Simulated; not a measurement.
AlSiSnN:
```cif
data_Al3N3Si3Sn3
_chemical_formula_sum 'Al3 N3 Sn3 Si3'
_space_group_name_H-M_alt 'R3m :H'
_space_group_IT_number 160
_space_group_name_Hall 'R 3 -2"'
_cell_length_a 3.77340
_cell_length_b 3.77340
_cell_length_c 18.49505
_cell_angle_alpha 90.000
_cell_angle_beta 90.000
_cell_angle_gamma 120.000
loop_
_atom_site_label
_atom_site_type_symbol
_atom_site_symmetry_multiplicity
_atom_site_Wyckoff_symbol
_atom_site_fract_x
_atom_site_fract_y
_atom_site_fract_z
_atom_site_occupancy
Al1 Al 3 a 0.00000 0.00000 0.01550 1
N1 N 3 a 0.00000 0.00000 0.11836 1
Sn1 Sn 3 a 0.00000 0.00000 0.48861 1
Si1 Si 3 a 0.00000 0.00000 0.62757 1
```
(The calculation used a cell of 4 atoms; values per cell refer to that cell.)

Relaxed at zero pressure with DFT-r²SCAN with PAW potentials.

### Question
The volume is lowered by 6 % and shape and atoms relax at that volume. What pressure results, and how do the axes share the change?

### Answer
5.8 GPa; a -2.4 %, b -2.4 %, c -1.3 %; the energy rises by 19 meV/atom.

### Question
Give the new structure.

### Answer

Space group R3m, hexagonal axes (No. 160); a = 3.683 Å, b = 3.683 Å, c = 18.245 Å, α = 90.00°, β = 90.00°, γ = 120.00°

| atom | site | symmetry | x | y | z |
|---|---|---|---|---|---|
| Al | 3a | 3m | 0.0000 | 0.0000 | 0.0158 |
| N | 3a | 3m | 0.0000 | 0.0000 | 0.1189 |
| Sn | 3a | 3m | 0.0000 | 0.0000 | 0.4888 |
| Si | 3a | 3m | 0.0000 | 0.0000 | 0.6265 |

The phase is kept; no other phase was compared at this pressure.

The start of the workflow was typed in or built on a structure type; neither database checked (COD, Materials Project) lists it. Its standing as an ambient phase is unchecked. The r²SCAN relaxation kept the symmetry of its start; its stability against distortions is not shown here. Its formation energy is positive at this level, so the cell may be metastable or incomplete. Scalar-relativistic: spin–orbit coupling is off unless named, which matters more the heavier the elements.

Potentials: the earlier of the program's two PAW sets. The files were generated under PBE; for other functionals the program regenerates the frozen cores, and for LDA and PBEsol the local potential too.
